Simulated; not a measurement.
CdH2O2:
Space group P-3m1 (No. 164); a = b = 3.5062 Å, c = 4.5986 Å, α = β = 90.00°, γ = 120.00°

```csv
atom,site,symmetry,x,y,z
Cd,1a,-3m.,0.0000,0.0000,0.0000
H,2d,3m.,0.3333,0.6667,0.4499
O,2d,3m.,0.3333,0.6667,0.2402
```

Relaxed at zero pressure with r²SCAN+D4 (plane waves, PAW).

The volume is lowered by 9 % and shape and atoms relax at that volume. What pressure results, and how do the axes share the change?

6.3 GPa; a -1.8 %, b -1.8 %, c -5.6 %; the energy rises by 15 meV/atom.

The gap sampled on the k-mesh is 2.32 eV before. And after?

2.38 eV.

Give the new structure.


Space group P-3m1 (No. 164); a = b = 3.443 Å, c = 4.340 Å, α = β = 90.00°, γ = 120.00°

```json
[
 {"atom": "Cd", "site": "1a", "symmetry": "-3m.", "x": "0.0000", "y": "0.0000", "z": "0.0000"},
 {"atom": "H", "site": "2d", "symmetry": "3m.", "x": "0.3333", "y": "0.6667", "z": "0.4752"},
 {"atom": "O", "site": "2d", "symmetry": "3m.", "x": "0.3333", "y": "0.6667", "z": "0.2534"}
]
```

The phase is kept; no other phase was compared at this pressure.

The first step of the workflow began from a Materials Project structure, measured or hypothetical; the Crystallography Open Database copy checked does not list it. Whether it is the stable phase at ambient conditions was not checked. The r²SCAN+D4 relaxation kept the symmetry of its start; whether a distortion lowers the energy is not shown. Spin–orbit coupling is left out wherever it is not named.

Potentials: the later of the program's two PAW sets.
